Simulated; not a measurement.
SrGa$_{2}$H$_{2}$ in space group P-3m1 (No. 164; Ga on 2d, H on 2d, Sr on 1a) under volume change, the unnamed program at the PBE level (PAW), shape and atoms relaxed at each volume.

```json
[
 {"V (Å³/atom)": "14.539", "E − E(relaxed) (meV/atom)": "19.7", "P (GPa)": "4.74"},
 {"V (Å³/atom)": "15.018", "E − E(relaxed) (meV/atom)": "8.3", "P (GPa)": "2.92"},
 {"V (Å³/atom)": "15.498", "E − E(relaxed) (meV/atom)": "2.0", "P (GPa)": "1.35"},
 {"V (Å³/atom)": "15.977", "E − E(relaxed) (meV/atom)": "0.0", "P (GPa)": "0.00"},
 {"V (Å³/atom)": "16.456", "E − E(relaxed) (meV/atom)": "1.8", "P (GPa)": "-1.16"},
 {"V (Å³/atom)": "16.936", "E − E(relaxed) (meV/atom)": "6.8", "P (GPa)": "-2.16"},
 {"V (Å³/atom)": "17.415", "E − E(relaxed) (meV/atom)": "14.5", "P (GPa)": "-3.01"}
]
```

Q: What does a third-order Birch–Murnaghan fit give for V₀, B₀ and B′?

A: V₀ = 15.98 Å³/atom, B₀ = 41.6 GPa, B′ = 4.0.

The workflow started from an entry of the Crystallography Open Database (COD). Its standing as an ambient phase is unchecked. The cell was relaxed with PBE under the symmetry of its start; its stability against distortions is not shown here.

Potentials: the later of the program's two PAW sets.
